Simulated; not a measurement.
## Two-dimensional Os, first-principles data

Os:
```
Os
1.0
    2.55925     0.00000     0.00000
   -1.27963     2.21638     0.00000
    0.00000     0.00000    26.00000
Os
1
Direct
  0.00000   0.00000   0.50000
```
The run is spin-polarised; directions of the spins, atom by atom: ↑.
Free-standing layer in the xy plane with vacuum along z and no interaction between images.

Method: DFT-PBE with PAW potentials. Lattice and atoms are relaxed at this level; other levels are named.

**Structure**

* **In-plane lattice**: a = 2.559 Å
* **Distance between the outermost nuclei**: 0.00 Å

**Electronic structure**

Electronic character: metallic
Work function: 5.93 eV

**Magnetism**

Magnetic order: ferromagnetic
Net moment: 0.61 μB per atom

Space group P6/mmm (flat triangular-type). The layer was typed in or built on a layer type; whether it exists free-standing was not checked. It is flat by the symmetry kept. The cell was relaxed with PBE under the symmetry of its start; whether a distortion lowers the energy is not shown. Spin order of the final state: ferromagnetic, chosen from 2 collinear starts compared on coarse meshes (ties went to the first, and starts can fall back to one state), not a proven ground state. Spin–orbit coupling is left out wherever it is not named.

Potentials: the later of the program's two PAW sets.
